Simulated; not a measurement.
InSb:
```xyz
4
Lattice="4.6795 0.0000 0.0000 -2.3398 4.0526 0.0000 0.0000 0.0000 7.7003" Properties=species:S:1:pos:R:3 pbc="T T T"
In     0.0000     2.7017     7.6070
In     2.3398     1.3509     3.7569
Sb     0.0000     2.7017     2.7884
Sb     2.3398     1.3509     6.6385
```

Relaxed with PBE (plane waves, PAW). Indices refer to the conventional cell of P6_3mc, a = b = 4.680 Å, c = 7.700 Å, α = β = 90.00°, γ = 120.00°.

### Question
Simulate the powder diffraction pattern (Cu Kα, λ = 1.54184 Å; lines above 1 %) up to 2θ = 90°.

### Answer
Simulated powder pattern, Cu Kα, λ = 1.54184 Å (kinematic, ideal powder, no thermal factors, no anomalous dispersion; the 30 strongest lines at most, above 1 %, up to 2θ = 90°):

| 2θ (°) | d (Å) | I/Imax (%) | hkl |
|---|---|---|---|
| 21.93 | 4.053 | 100 | (1 0 -1 0) |
| 23.10 | 3.850 | 58 | (0002) |
| 24.83 | 3.586 | 66 | (1 0 -1 1) |
| 32.07 | 2.791 | 38 | (1 0 -1 2) |
| 38.48 | 2.340 | 93 | (1 1 -2 0) |
| 41.65 | 2.168 | 95 | (1 0 -1 3) |
| 44.72 | 2.026 | 15 | (2 0 -2 0) |
| 45.36 | 1.999 | 57 | (1 1 -2 2) |
| 46.33 | 1.960 | 12 | (2 0 -2 1) |
| 50.93 | 1.793 | 10 | (2 0 -2 2) |
| 57.99 | 1.590 | 35 | (2 0 -2 3) |
| 60.44 | 1.532 | 12 | (2 1 -3 0) |
| 61.75 | 1.502 | 10.0 | (2 1 -3 1) |
| 64.76 | 1.440 | 25 | (1 0 -1 5) |
| 65.59 | 1.423 | 9.2 | (2 1 -3 2) |
| 69.60 | 1.351 | 16 | (3 0 -3 0) |
| 71.76 | 1.315 | 37 | (2 1 -3 3) |
| 73.84 | 1.283 | 2.2 | (0006) |
| 74.43 | 1.275 | 13 | (3 0 -3 2) |
| 77.92 | 1.226 | 14 | (2 0 -2 5) |
| 78.11 | 1.223 | 2.9 | (1 0 -1 6) |
| 82.44 | 1.170 | 9.8 | (2 2 -4 0) |
| 86.49 | 1.125 | 9.1 | (1 1 -2 6) |
| 86.61 | 1.124 | 4.4 | (3 1 -4 0) |
| 87.06 | 1.119 | 8.6 | (2 2 -4 2) |
| 87.76 | 1.112 | 3.8 | (3 1 -4 1) |

The first step of the workflow began from a Materials Project structure, measured or hypothetical; the Crystallography Open Database copy checked does not list it. It is not the phase usual at ambient conditions (space group No. 216). The cell was relaxed with PBE under the symmetry of its start; whether a distortion lowers the energy is not shown. Scalar-relativistic: spin–orbit coupling is off unless named, which matters more the heavier the elements.

Potentials: the later of the program's two PAW sets.
